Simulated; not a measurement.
AlN (rock salt), relaxed with PBE+D3(BJ) (plane waves, PAW): a = 4.0353 Å, b = 4.0353 Å, c = 4.0353 Å, α = 90.00°, β = 90.00°, γ = 90.00°.

- gap (eV): 4.69
- ΔH_f (eV/atom): -1.34
- B₀ by P(V) fit (GPa): 265
- electron conductivity mass (mₑ): 0.39

**Question.** The same phase is relaxed and computed with r²SCAN+D4 in the same code. What are the cell and these values now?

**Answer.** a = b = c = 4.0260 Å, α = β = γ = 90.00°.

gap (eV): 5.61
ΔH_f (eV/atom): -1.52
B₀ by P(V) fit (GPa): 281
electron conductivity mass (mₑ): 0.39

Not the usual ambient phase: AlN, rock salt. All cells were relaxed under the symmetry of their starts (and spin orders); stability against distortions was not tested throughout.

Potentials: the later of the program's two PAW sets.

The program is a plane-wave DFT code.

Formation energies count from the lowest solids of the elements computed at the same level, not from gases.
